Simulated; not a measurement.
Input:

Input:
```yaml
crystal:
  lattice:
    - [3.3934181185, 0.0, 0.0]
    - [-1.6967090592, 2.9387862963, 0.0]
    - [0.0, 0.0, 12.1736845863]
  atoms:
    - { symbol: Ta, position: [0.0, 0.0, 0.25] }
    - { symbol: Ta, position: [0.0, 0.0, 0.75] }
    - { symbol: Se, position: [0.3333333333, 0.6666666667, 0.1137640991] }
    - { symbol: Se, position: [0.6666666667, 0.3333333333, 0.6137640991] }
    - { symbol: Se, position: [0.3333333333, 0.6666666667, 0.3862359009] }
    - { symbol: Se, position: [0.6666666667, 0.3333333333, 0.8862359009] }
kpoints:
  mp_grid: { grid: [14, 14, 4] }
basis: { xc_grid: 2 }
hamiltonian:
  xc: lda
  pseudopotentials: { kind: paw }
scf:
  occupations: { method: gaussian, width: 0.05 }
relax:
  f_tol: 0.002
  max_steps: 60
  cell: { stress_tol: 0.008 }
output: { eigenvalues: true }
```

Output (shortened):

```
Pseudopotential: Ta, paw, valence charge 13
Pseudopotential: Se, paw, valence charge 16
Functional definition: SPW92
Crystal: 6 atoms, lattice volume = 121.402 Å³
Basis set: ecut = 420 eV, 2393 PW (Γ), exchange–correlation on 48×48×180 points (8 copies of the dense FFT grid, shifted against one another)
Bands: 54, of which v1, the nominal top of the filled ones, is band 45 counted from 1 (44 counted from 0)
Symmetry: 24 space group operations
Space group: P63/mmc (ITA 194), of the structure as read, at distance tolerance 5.0e-5 Å
k-points: 72 of 784
SCF iter   1: F=—  HF=-40903.326473 eV  |F-HF|=—  |Δ(HF+E_count)|=         —  Δρ=5.73e-3  dr2=1.91e-2  ethr=1.77e-3  ⟨swp⟩=5.6  Hψ=14291  notcnv=0  defer=78
preconditioner: auto → LDOS
SCF iter   2: F=—  HF=-40903.326295 eV  |F-HF|=—  |Δ(HF+E_count)|=   1.77e-4  Δρ=1.15e-3  dr2=1.25e-3  ethr=2.13e-5  ⟨swp⟩=2.5  Hψ=7845  notcnv=0  defer=177
SCF iter   3: F=—  HF=-40903.326333 eV  |F-HF|=—  |Δ(HF+E_count)|=   3.74e-5  Δρ=5.69e-4  dr2=5.73e-4  ethr=1.39e-6  ⟨swp⟩=2.0  Hψ=6828  notcnv=0  defer=177
SCF iter   4: F=—  HF=-40903.326119 eV  |F-HF|=—  |Δ(HF+E_count)|=   2.14e-4  Δρ=2.35e-4  dr2=4.55e-5  ethr=6.37e-7  ⟨swp⟩=2.0  Hψ=6769  notcnv=0  defer=177
SCF iter   5: F=—  HF=-40903.326116 eV  |F-HF|=—  |Δ(HF+E_count)|=   2.76e-6  Δρ=6.09e-5  dr2=2.57e-6  ethr=5.06e-8  ⟨swp⟩=2.0  Hψ=4952  notcnv=0  defer=177
SCF iter   6: F=—  HF=-40903.326117 eV  |F-HF|=—  |Δ(HF+E_count)|=   6.80e-7  Δρ=1.25e-5  dr2=2.47e-7  ethr=2.85e-9  ⟨swp⟩=2.0  Hψ=4579  notcnv=0  defer=177
SCF iter   7: F=-40903.326117 eV  HF=-40903.326117 eV  |F-HF|=2.20e-9  |Δ(HF+E_count)|=   4.70e-9  Δρ=2.19e-6  dr2=6.96e-9  ethr=1.11e-10  ⟨swp⟩=8.7  Hψ=16496  notcnv=0
SCF 1 converged in 7 iterations: F = -40903.326117 eV  dr2 = 6.96e-9
relax step   1: F+E_penalty+E_count = -40903.32611697 eV  Δ(F+E_penalty+E_count) = +0.000e0 eV  max|allowed force component| = 4.870e-3 eV/Å  Δτ_max = 0.0000 Å  P = +0.046 GPa  Ω = 121.402 Å³  (7 SCF iters, dr2 threshold 1.00e-7 eV, accepted)
Crystal: 6 atoms, lattice volume = 121.748 Å³
Basis set: ecut = 420 eV, 2405 PW (Γ), exchange–correlation on 48×48×180 points (8 copies of the dense FFT grid, shifted against one another)
iter 1 solved again at ethr=1.03e-6 eV; its pass at ethr=3.10e-3 eV (dr2=9.26e-4 eV) is discarded
SCF iter   1: F=—  HF=-40903.326308 eV  |F-HF|=—  |Δ(HF+E_count)|=         —  Δρ=6.99e-4  dr2=9.30e-4  ethr=1.03e-6  ⟨swp⟩=2.2  Hψ=15954  notcnv=0
preconditioner: auto → LDOS
SCF iter   2: F=—  HF=-40903.326183 eV  |F-HF|=—  |Δ(HF+E_count)|=   1.24e-4  Δρ=3.94e-4  dr2=3.06e-4  ethr=1.03e-6  ⟨swp⟩=2.0  Hψ=6410  notcnv=0
SCF iter   3: F=—  HF=-40903.326088 eV  |F-HF|=—  |Δ(HF+E_count)|=   9.56e-5  Δρ=6.06e-5  dr2=1.07e-5  ethr=3.40e-7  ⟨swp⟩=2.0  Hψ=5112  notcnv=0
SCF iter   4: F=—  HF=-40903.326085 eV  |F-HF|=—  |Δ(HF+E_count)|=   2.72e-6  Δρ=2.41e-5  dr2=1.50e-6  ethr=1.19e-8  ⟨swp⟩=2.0  Hψ=4808  notcnv=0
SCF iter   5: F=-40903.326085 eV  HF=-40903.326085 eV  |F-HF|=6.62e-8  |Δ(HF+E_count)|=   2.21e-7  Δρ=7.50e-6  dr2=8.71e-8  ethr=1.35e-10  ⟨swp⟩=3.1  Hψ=16059  notcnv=0
SCF 2 converged in 5 iterations: F = -40903.326085 eV  dr2 = 8.71e-8
relax step   2: F+E_penalty+E_count = -40903.32608481 eV  Δ(F+E_penalty+E_count) = +3.216e-5 eV  max|allowed force component| = 6.298e-3 eV/Å  Δτ_max = 0.0055 Å  P = +0.030 GPa  Ω = 121.748 Å³  energy of the carried Pulay correction = -8.387e-5 eV  (5 SCF …
Crystal: 6 atoms, lattice volume = 121.811 Å³
iter 1 solved again at ethr=2.47e-7 eV; its pass at ethr=3.10e-3 eV (dr2=2.23e-4 eV) is discarded
SCF iter   1: F=—  HF=-40903.326254 eV  |F-HF|=—  |Δ(HF+E_count)|=         —  Δρ=2.26e-4  dr2=2.18e-4  ethr=2.47e-7  ⟨swp⟩=2.3  Hψ=14874  notcnv=0
preconditioner: auto → LDOS
SCF iter   2: F=—  HF=-40903.326222 eV  |F-HF|=—  |Δ(HF+E_count)|=   3.14e-5  Δρ=1.02e-4  dr2=8.70e-6  ethr=2.43e-7  ⟨swp⟩=2.0  Hψ=4807  notcnv=0
SCF iter   3: F=—  HF=-40903.326219 eV  |F-HF|=—  |Δ(HF+E_count)|=   3.07e-6  Δρ=3.80e-5  dr2=6.29e-6  ethr=9.67e-9  ⟨swp⟩=2.0  Hψ=5111  notcnv=0
SCF iter   4: F=—  HF=-40903.326218 eV  |F-HF|=—  |Δ(HF+E_count)|=   9.69e-7  Δρ=1.50e-5  dr2=3.81e-7  ethr=6.99e-9  ⟨swp⟩=2.0  Hψ=4887  notcnv=0
SCF iter   5: F=-40903.326218 eV  HF=-40903.326218 eV  |F-HF|=3.13e-10  |Δ(HF+E_count)|=   1.23e-7  Δρ=3.60e-6  dr2=8.87e-9  ethr=7.11e-11  ⟨swp⟩=6.0  Hψ=15662  notcnv=0
SCF 3 converged in 5 iterations: F = -40903.326218 eV  dr2 = 8.87e-9
relax step   3: F+E_penalty+E_count = -40903.32621799 eV  Δ(F+E_penalty+E_count) = -1.332e-4 eV  max|allowed force component| = 2.512e-3 eV/Å  Δτ_max = 0.0006 Å  P = -0.053 GPa  Ω = 121.811 Å³  energy of the carried Pulay correction = -9.909e-5 eV  (5 SCF …
Crystal: 6 atoms, lattice volume = 121.642 Å³
iter 1 solved again at ethr=4.14e-7 eV; its pass at ethr=3.10e-3 eV (dr2=3.72e-4 eV) is discarded
SCF iter   1: F=—  HF=-40903.326348 eV  |F-HF|=—  |Δ(HF+E_count)|=         —  Δρ=2.77e-4  dr2=3.78e-4  ethr=4.14e-7  ⟨swp⟩=2.7  Hψ=14321  notcnv=0
preconditioner: auto → LDOS
SCF iter   2: F=—  HF=-40903.326309 eV  |F-HF|=—  |Δ(HF+E_count)|=   3.95e-5  Δρ=1.80e-4  dr2=5.78e-5  ethr=4.14e-7  ⟨swp⟩=2.0  Hψ=4823  notcnv=0
SCF iter   3: F=—  HF=-40903.326292 eV  |F-HF|=—  |Δ(HF+E_count)|=   1.64e-5  Δρ=5.40e-5  dr2=9.72e-6  ethr=6.42e-8  ⟨swp⟩=2.5  Hψ=6223  notcnv=0
SCF iter   4: F=—  HF=-40903.326285 eV  |F-HF|=—  |Δ(HF+E_count)|=   6.85e-6  Δρ=2.14e-5  dr2=1.70e-6  ethr=1.08e-8  ⟨swp⟩=2.0  Hψ=4658  notcnv=0
SCF iter   5: F=—  HF=-40903.326285 eV  |F-HF|=—  |Δ(HF+E_count)|=   2.45e-7  Δρ=5.07e-6  dr2=3.90e-8  ethr=1.89e-9  ⟨swp⟩=2.3  Hψ=5516  notcnv=0
SCF iter   6: F=-40903.326285 eV  HF=-40903.326285 eV  |F-HF|=2.78e-9  |Δ(HF+E_count)|=   5.98e-9  Δρ=1.81e-6  dr2=4.14e-9  ethr=1.36e-11  ⟨swp⟩=4.2  Hψ=13943  notcnv=0
SCF 4 converged in 6 iterations: F = -40903.326285 eV  dr2 = 4.14e-9
relax step   4: F+E_penalty+E_count = -40903.32628517 eV  Δ(F+E_penalty+E_count) = -6.719e-5 eV  max|allowed force component| = 1.006e-3 eV/Å  Δτ_max = 0.0016 Å  P = +0.004 GPa  Ω = 121.642 Å³  energy of the carried Pulay correction = -5.814e-5 eV  (6 SCF …
Crystal: 6 atoms, lattice volume = 121.642 Å³
iter 1 solved again at ethr=2.41e-8 eV; its pass at ethr=3.10e-3 eV (dr2=2.17e-5 eV) is discarded
SCF iter   1: F=—  HF=-40903.326319 eV  |F-HF|=—  |Δ(HF+E_count)|=         —  Δρ=1.62e-4  dr2=6.66e-7  ethr=2.41e-8  ⟨swp⟩=3.5  Hψ=25674  notcnv=0
preconditioner: auto → LDOS
SCF iter   2: F=—  HF=-40903.326347 eV  |F-HF|=—  |Δ(HF+E_count)|=   2.80e-5  Δρ=1.28e-6  dr2=2.29e-9  ethr=7.40e-10  ⟨swp⟩=1.4  Hψ=4028  notcnv=0
SCF iter   3: F=—  HF=-40903.326347 eV  |F-HF|=—  |Δ(HF+E_count)|=  4.66e-10  Δρ=1.26e-6  dr2=3.31e-9  ethr=2.54e-12  ⟨swp⟩=3.1  Hψ=9158  notcnv=0
SCF iter   4: F=—  HF=-40903.326347 eV  |F-HF|=—  |Δ(HF+E_count)|=   3.93e-9  Δρ=1.98e-7  dr2=5.98e-11  ethr=2.54e-12  ⟨swp⟩=2.0  Hψ=6983  notcnv=0
SCF iter   5: F=—  HF=-40903.326347 eV  |F-HF|=—  |Δ(HF+E_count)|=  2.91e-11  Δρ=9.81e-8  dr2=1.22e-11  ethr=1.00e-12  ⟨swp⟩=1.0  Hψ=3888  notcnv=0
SCF iter   6: F=-40903.326347 eV  HF=-40903.326347 eV  |F-HF|=7.28e-12  |Δ(HF+E_count)|=  7.28e-12  Δρ=1.67e-8  dr2=4.72e-13  ethr=1.00e-12  ⟨swp⟩=4.1  Hψ=16368  notcnv=0
SCF 5 converged in 6 iterations: F = -40903.326347 eV  dr2 = 4.72e-13
relax step   5: F+E_penalty+E_count = -40903.32634691 eV  Δ(F+E_penalty+E_count) = -6.173e-5 eV  max|allowed force component| = 1.046e-3 eV/Å  Δτ_max = 0.0000 Å  P = +0.004 GPa  Ω = 121.642 Å³  stress off target by 5.38e-3 GPa  SCF on the basis re-selected at …
basis re-selected at this cell: Δ(F+E_penalty+E_count) = -6.173e-5 eV, ΔP = +0.000 GPa vs the last step
the relaxation is at rest under the 24 symmetry operations that the run kept from its start: a minimum is not shown …
SCF converged after 6 iterations
Stability not checked: this state was not tested for a lower state beside it, because too few of the mixer's solves of this state at the end of the SCF gave a …
Free energy (F): -40903.326347 eV
Harris-Foulkes:  -40903.326347 eV  (|F-HF|=7.28e-12)
Internal energy: -40903.318724 eV  (E = F + TS)
E sigma→0 (E₀):  -40903.322535 eV
Entropy (-TS):   -0.007623 eV (-1.271 meV/atom)
Fermi energy:    12.193828 eV
--- Per-component energies (eV) ---
  E_band       = -1660.676770
  E_kinetic    = 1216.603023
  E_local      = -10470.809263  (includes V_loc(G=0)·N_el)
  E_nonlocal   = -2315.770215
  E_hartree    = 5049.843759
  E_xc         = -852.380981
  E_vxc        = -807.729640  (∫ρ·V_xc dr)
  E_paw        = -23605.913810  (= ΣΔE_a)
  E_vpaw       = 617.344002  (= ΣTr[D̂ρ^β])
  E_aug_tail   = -0.002131  (compensation charges beyond the density's cutoff)
  E_ewald      = -9934.276361
  E_core_change = 9.387255  (= ΣΔE_core)
  E_smearing   = -0.007623  (= −TS)
  E_closure    = 0.000000  (closes the sum)
  Σ components = -40903.326347   (vs F -40903.326347, Δ=0.00e0)
  [band-id]    e_kinetic+e_local+e_nonlocal+2·e_hartree+e_vxc+e_vpaw+e_augmentation_tail = -1660.676706   (vs E_band -1660.676770, Δ=6.42e-5)
--- Forces (eV/Å), atoms counted from 1 ---
  atom   1  Ta     0.00000000     0.00000000     0.00000000
  atom   2  Ta     0.00000000     0.00000000     0.00000000
  atom   3  Se     0.00000000     0.00000000     0.00104566
  atom   4  Se     0.00000000     0.00000000     0.00104566
  atom   5  Se     0.00000000     0.00000000    -0.00104566
  atom   6  Se     0.00000000     0.00000000    -0.00104566
  max |Σ_I F_I| component: 9.25e-18 eV/Å
--- Stress (GPa, compression-positive) ---
        0.003253       0.000000       0.000000
        0.000000       0.003253       0.000000
        0.000000       0.000000       0.005382
  P = ⅓ Tr σ = 0.0040 GPa (0.040 kbar)
--- Band table (eV; the first three rows and the last of 72) ---
  k-point 0: bands = ["-55.6455", "-55.6455", "-35.2163", "-35.2163", "-35.2156", "-35.2156", "-35.2155", "-35.2155", "-35.2149", "-35.2149", "-35.2057", "-35.2057", "-35.2055", "-35.2055", "-35.2050", "-35.2050", "-35.2047", "-35.2047", "-35.2025", …
  k-point 1: bands = ["-55.6455", "-55.6455", "-35.2162", "-35.2162", "-35.2158", "-35.2158", "-35.2153", "-35.2153", "-35.2150", "-35.2150", "-35.2056", "-35.2056", "-35.2055", "-35.2055", "-35.2050", "-35.2050", "-35.2048", "-35.2048", "-35.2024", …
  k-point 2: bands = ["-55.6455", "-55.6455", "-35.2161", "-35.2161", "-35.2161", "-35.2161", "-35.2151", "-35.2151", "-35.2151", "-35.2151", "-35.2056", "-35.2056", "-35.2056", "-35.2056", "-35.2049", "-35.2049", "-35.2049", "-35.2049", "-35.2023", …
  k-point 71: bands = ["-55.6335", "-55.6335", "-35.2155", "-35.2155", "-35.2147", "-35.2147", "-35.2139", "-35.2139", "-35.2137", "-35.2137", "-35.2060", "-35.2060", "-35.2056", "-35.2056", "-35.2052", "-35.2052", "-35.2047", "-35.2047", "-35.2007", …
--- Relaxed structure (4 steps of the walk, 4 accepted, 1 SCFs on fresh bases) ---
  F+E_penalty+E_count = -40903.32634691 eV   max|allowed force component| = 1.046e-3 eV/Å   (the final SCF, on the basis selected at the relaxed cell)
  cell:  # Å, volume = 121.6418 Å³
    - [3.391965825609719, -2.885524087107162e-11, 0.0]
    - [-1.6959829127798702, 2.937528573761101, 0.0]
    - [0.0, 0.0, 12.208136155552639]
  atoms:
    - { symbol: Ta, position: [0.0, 0.0, 0.24999999999999997] }
    - { symbol: Ta, position: [0.0, 0.0, 0.75] }
    - { symbol: Se, position: [0.33333333333333326, 0.6666666666666667, 0.11403293494722014] }
    - { symbol: Se, position: [0.6666666666666664, 0.3333333333333333, 0.6140329349472201] }
    - { symbol: Se, position: [0.33333333333333326, 0.6666666666666667, 0.3859670650527798] }
    - { symbol: Se, position: [0.6666666666666664, 0.3333333333333333, 0.8859670650527799] }
```

Cost: very roughly 60 core-seconds on shared cores.

Space group P6_3/mmc. The workflow started from an entry of the Crystallography Open Database (COD), which files this formula under 5 space groups. Its standing as an ambient phase is unchecked. Symmetry was held in the LDA relaxation; whether a distortion lowers the energy is not shown. No spin polarisation was allowed. A crystal of weakly bound layers computed without a dispersion correction: the cell and the soft elastic constants depend strongly on that. Scalar-relativistic: spin–orbit coupling is off unless named, which matters more the heavier the elements.

Potentials: the later of the program's two PAW sets.

The program is a plane-wave DFT code.
